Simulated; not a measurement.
Input file for the program:

Input:
```yaml
crystal:
  lattice:
    - [-2.0765854057, 2.0765854057, 8.8684498323]
    - [2.0765854057, -2.0765854057, 8.8684498323]
    - [2.0765854057, 2.0765854057, -8.8684498323]
  atoms:
    - { symbol: In, position: [0.3372068721, 0.3372068721, 0.0] }
    - { symbol: In, position: [0.6627931279, 0.6627931279, 0.0] }
    - { symbol: Ga, position: [0.0, 0.0, 0.0] }
    - { symbol: As, position: [0.25, 0.75, 0.5] }
    - { symbol: As, position: [0.5749393795, 0.0749393795, 0.5] }
    - { symbol: As, position: [0.9250606205, 0.4250606205, 0.5] }
kpoints:
  mp_grid: { grid: [14, 14, 14] }
  band_path:
    path:
      - [[0.0, 0.0, 0.0], [0.0, 0.0, 0.5], [0.25, 0.25, 0.25], [0.0, 0.5, 0.0], [0.0, 0.0, 0.0], [0.5, 0.5, -0.5], [0.2637070557, 0.7362929443, -0.2637070557]]  # Γ-X-P-N-Γ-M-S
      - [[-0.2637070557, 0.2637070557, 0.2637070557], [0.0, 0.0, 0.0]]  # S_0-Γ
      - [[0.0, 0.0, 0.5], [-0.0274141113, 0.0274141113, 0.5]]  # X-R
      - [[0.5, 0.5, -0.0274141113], [0.5, 0.5, -0.5]]  # G-M
    npoints: 12
basis: { xc_grid: 2 }
hamiltonian:
  xc: lda
  pseudopotentials: { kind: paw }
scf:
  n_extra_bands: 12
  convergence: { dr2_threshold: 0.0000000001 }
  occupations: { method: gaussian, width: 0.05 }
checkpoint: { write: metal.run }
output:
  forces: true
  stress: true
  eigenvalues: true
  cutoff_correction: 700 eV
  dos:
    e_range: [-15.0, 12.0]
    de: 0.05
    nscf_kmesh: { grid: [21, 21, 21] }
    projected: { site_lists: { cell: [As, Ga, In] } }
```

Output (shortened):

```
basis.fft_grid_basis auto: the FFT boxes are laid along the combinations [[1, 0, 1], [0, 1, 1], [0, 0, 1]] of the cell's own vectors, 4.153, 4.153 and 9.342 Å …
Pseudopotential: In, paw, valence charge 13
Pseudopotential: Ga, paw, valence charge 13
Pseudopotential: As, paw, valence charge 15
Functional definition: SPW92
Crystal: 6 atoms, lattice volume = 152.970 Å³
Basis set: ecut = 420 eV, 3001 PW (Γ), FFT grids on a1+a3, a2+a3, a3, exchange–correlation on 60×60×128 points (8 copies of the dense FFT grid, shifted against one another)
Bands: 54, of which v1, the nominal top of the filled ones, is band 42 counted from 1 (41 counted from 0)
Symmetry: 8 space group operations
Space group: I-4m2 (ITA 119), of the structure as read, at distance tolerance 5.3e-5 Å
k-points: 244 of 2744 (time reversal used)
SCF iter   1: F=—  HF=-28943.698522 eV  |F-HF|=—  |Δ(HF+E_count)|=         —  Δρ=6.58e-3  dr2=4.82e-2  ethr=1.77e-3  ⟨swp⟩=6.1  Hψ=51950  notcnv=0  defer=74
preconditioner: auto → Resta (q_TF=auto, 2.469 Å⁻¹)
SCF iter   2: F=—  HF=-28943.682838 eV  |F-HF|=—  |Δ(HF+E_count)|=   1.57e-2  Δρ=3.02e-3  dr2=9.57e-3  ethr=5.74e-5  ⟨swp⟩=2.9  Hψ=24403  notcnv=0  defer=1286
SCF iter   3: F=—  HF=-28943.680727 eV  |F-HF|=—  |Δ(HF+E_count)|=   2.11e-3  Δρ=6.67e-4  dr2=6.07e-4  ethr=1.14e-5  ⟨swp⟩=2.0  Hψ=18231  notcnv=0  defer=1286
SCF iter   4: F=—  HF=-28943.680669 eV  |F-HF|=—  |Δ(HF+E_count)|=   5.86e-5  Δρ=2.73e-4  dr2=1.06e-4  ethr=7.23e-7  ⟨swp⟩=2.0  Hψ=18461  notcnv=0  defer=1286
SCF iter   5: F=—  HF=-28943.680630 eV  |F-HF|=—  |Δ(HF+E_count)|=   3.94e-5  Δρ=9.16e-5  dr2=1.45e-5  ethr=1.26e-7  ⟨swp⟩=2.0  Hψ=18314  notcnv=0  defer=1286
SCF iter   6: F=—  HF=-28943.680631 eV  |F-HF|=—  |Δ(HF+E_count)|=   1.90e-6  Δρ=2.41e-5  dr2=1.11e-6  ethr=1.73e-8  ⟨swp⟩=2.0  Hψ=18276  notcnv=0  defer=1286
SCF iter   7: F=—  HF=-28943.680630 eV  |F-HF|=—  |Δ(HF+E_count)|=   1.05e-6  Δρ=7.54e-6  dr2=9.01e-8  ethr=1.32e-9  ⟨swp⟩=2.0  Hψ=22074  notcnv=0  defer=1286
SCF iter   8: F=—  HF=-28943.680630 eV  |F-HF|=—  |Δ(HF+E_count)|=   5.56e-9  Δρ=1.31e-6  dr2=2.62e-9  ethr=1.07e-10  ⟨swp⟩=2.0  Hψ=22074  notcnv=0  defer=1286
SCF iter  10: F=-28943.680630 eV  HF=-28943.680630 eV  |F-HF|=2.91e-11  |Δ(HF+E_count)|=  7.28e-11  Δρ=1.23e-7  dr2=3.99e-11  ethr=1.00e-12  ⟨swp⟩=8.2  Hψ=64256  notcnv=0
SCF 1 converged in 10 iterations: F = -28943.680630 eV  dr2 = 3.99e-11
NSCF: frozen V_eff on 112 k-points
NSCF: frozen V_eff on 726 k-points
SCF converged after 10 iterations
Free energy (F): -28943.680630 eV
Harris-Foulkes:  -28943.680630 eV  (|F-HF|=2.91e-11)
Internal energy: -28943.680583 eV  (E = F + TS)
E sigma→0 (E₀):  -28943.680607 eV
Entropy (-TS):   -0.000048 eV (-0.008 meV/atom)
Estimated correction to a cutoff of 700 eV: -0.007476 eV
Fermi energy:    7.951400 eV
--- Per-component energies (eV) ---
  E_band       = -951.801165
  E_kinetic    = 917.916392
  E_local      = -10505.172355  (includes V_loc(G=0)·N_el)
  E_nonlocal   = -828.542940
  E_hartree    = 5153.536288
  E_xc         = -733.423539
  E_vxc        = -500.477006  (∫ρ·V_xc dr)
  E_paw        = -15206.389525  (= ΣΔE_a)
  E_vpaw       = -342.597599  (= ΣTr[D̂ρ^β])
  E_aug_tail   = -0.000054  (compensation charges beyond the density's cutoff)
  E_ewald      = -7750.128093
  E_core_change = 8.523243  (= ΣΔE_core)
  E_smearing   = -0.000048  (= −TS)
  E_closure    = 0.000000  (closes the sum)
  Σ components = -28943.680630   (vs F -28943.680630, Δ=0.00e0)
  [band-id]    e_kinetic+e_local+e_nonlocal+2·e_hartree+e_vxc+e_vpaw+e_augmentation_tail = -951.800986   (vs E_band -951.801165, Δ=1.78e-4)
--- Forces (eV/Å), atoms counted from 1 ---
  atom   1  In     0.00000000     0.00000000     0.00105273
  atom   2  In     0.00000000     0.00000000    -0.00105273
  atom   3  Ga     0.00000000     0.00000000     0.00000000
  atom   4  As     0.00000000     0.00000000     0.00000000
  atom   5  As     0.00000000     0.00000000    -0.00094934
  atom   6  As     0.00000000     0.00000000     0.00094934
  max |Σ_I F_I| component: 2.60e-17 eV/Å
--- Stress (GPa, compression-positive) ---
        0.003929       0.000000       0.000000
        0.000000       0.003929       0.000000
        0.000000       0.000000       0.004531
  P = ⅓ Tr σ = 0.0041 GPa (0.041 kbar)
--- Band table (eV; the first three rows and the last of 244) ---
  k-point 0: bands = ["-27.3748", "-27.3745", "-27.3745", "-27.3745", "-27.3668", "-27.3668", "-27.3624", "-27.3617", "-27.3599", "-27.3596", "-27.2875", "-27.2875", "-27.2808", "-27.2799", "-27.2707", "-7.1461", "-7.0755", "-7.0755", "-7.0427", "-7.0061", …
  k-point 1: bands = ["-27.3748", "-27.3745", "-27.3745", "-27.3744", "-27.3668", "-27.3668", "-27.3624", "-27.3617", "-27.3598", "-27.3596", "-27.2875", "-27.2875", "-27.2808", "-27.2799", "-27.2708", "-7.1443", "-7.0790", "-7.0754", "-7.0414", "-7.0068", …
  k-point 2: bands = ["-27.3747", "-27.3745", "-27.3744", "-27.3743", "-27.3670", "-27.3667", "-27.3624", "-27.3618", "-27.3597", "-27.3595", "-27.2875", "-27.2875", "-27.2807", "-27.2797", "-27.2708", "-7.1398", "-7.0880", "-7.0746", "-7.0386", "-7.0091", …
  k-point 243: bands = ["-27.3748", "-27.3745", "-27.3745", "-27.3745", "-27.3668", "-27.3668", "-27.3624", "-27.3617", "-27.3599", "-27.3596", "-27.2875", "-27.2875", "-27.2808", "-27.2799", "-27.2707", "-7.1464", "-7.0755", "-7.0755", "-7.0427", "-7.0061", …
```

Cost: roughly 13 core-minutes on shared cores.

The first step of the workflow began from a Materials Project structure, measured or hypothetical; the Crystallography Open Database copy checked does not list it. With In and Ga taken as one species the cell has the higher symmetry F-43m, so it may be an ordered model of a mixed-site phase. Whether it is the stable phase at ambient conditions was not checked. The LDA relaxation kept the symmetry of its start; its stability against distortions is not shown here. Scalar-relativistic: spin–orbit coupling is off unless named, which matters more the heavier the elements.

Potentials: the later of the program's two PAW sets.

The program is a plane-wave DFT code.
